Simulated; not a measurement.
**Polymorphs and borrowed structures of SrIF**

SrIF was placed in 6 structures, taken from a database of computed structures, borrowed from other compounds or built from prototypes, and relaxed with PBEsol and then r2SCAN+rVV10 in a plane-wave code, symmetry kept. Energies are static, from a final single point; gaps are the least over its mesh and special points. Computed values for non-magnetic cells; some structures come from databases, others from prototypes and may be hypothetical.

```
                         start   ends in  volume (Å³/atom)  energy, r2SCAN+rVV10 (meV/atom)  gap, r2SCAN+rVV10 (eV)    shaken (PBEsol)
database cell P4/nmm (6 atoms)    P4/nmm             26.38                                0                    4.96  returns (6 atoms)
                    PbFCl type    P4/nmm             26.36                                0                    4.95  returns (6 atoms)
          NaSnP type (No. 186)  P6_3/mmc             25.71                               67                    4.22  returns (6 atoms)
           AlClO type (No. 59)      Pmmn             32.17                              252                    3.16      falls 208 meV
         NaBeAs type (No. 194)  P6_3/mmc             25.76                              918                    2.24      falls 784 meV
            YOF type (No. 166)      R-3m             29.15                              153                    3.36  returns (6 atoms)
```
Energies count from the lowest cell; the last column tells what a randomly displaced small cell does when relaxed without symmetry, which tests only the distortions that fit it.

Of the symmetric cells the lowest is the one started from database cell P4/nmm (6 atoms), which ends in P4/nmm (No. 129), 67 meV an atom below the next (NaSnP type (No. 186)). With PBEsol some shaken cells land within 15 meV an atom of the lowest symmetric one. Other structures, not tried here, could lie lower.

The start from PbFCl type relaxes into the same structure as database cell P4/nmm (6 atoms). The falls are PBEsol's, in meV an atom on the shaken cell's own mesh; a cell that falls isn't a minimum, and its place in the table may change once it distorts.

The cells in order of energy (the first three):
- database cell P4/nmm (6 atoms): P4/nmm, 26.38 Å³ an atom. Around Sr lie 4 F at 2.50 Å and 4 I at 3.40 Å; around I lie 4 Sr at 3.40 Å; around F lie 4 Sr at 2.50 Å.
- NaSnP type (No. 186): P6_3/mmc, 25.71 Å³ an atom. Sr has 3 F at 2.44 Å and 6 I at 3.49 Å; I has 6 Sr at 3.49 Å and 6 F at 3.49 Å; F has 3 Sr at 2.44 Å and 6 I at 3.49 Å.
- YOF type (No. 166): R-3m, 29.15 Å³ an atom. Sr is surrounded by 4 F at 2.44–2.63 Å and 3 I at 3.21 Å; I is surrounded by 3 Sr at 3.21 Å; F is surrounded by 4 Sr at 2.44–2.63 Å.

The lowest symmetric cell:
```
Sr I F
1.0
     4.24451    0.00000    0.00000
     0.00000    4.24451    0.00000
     0.00000    0.00000    8.78487
Sr I F
2 2 2
Direct
  0.50000 0.00000 0.15042
  0.00000 0.50000 0.84958
  0.50000 0.00000 0.66827
  0.00000 0.50000 0.33173
  0.50000 0.50000 0.00000
  0.00000 0.00000 0.00000
```

Spin-orbit coupling is left out, which matters wherever the heavy atoms make up the band edges.

Wall times with 6 atoms in the input: r2SCAN+rVV10 single point (6 runs), 23 to 44 s each; PBEsol relaxation (12 runs), 24 s to 4 min each; r2SCAN+rVV10 relaxation (6 runs), 50 s to 2.2 min each. They ran on 2 threads of Arm Neoverse V1 or Arm Neoverse V2. Launch command: `dft run input.yaml --threads 2 --pin off --max-ram 2211MiB --backend cpu --events-out ev --progress --plain --runs-dir out`. Each time covers all that its run computed. The hosts were shared with other jobs. The program was a development build.
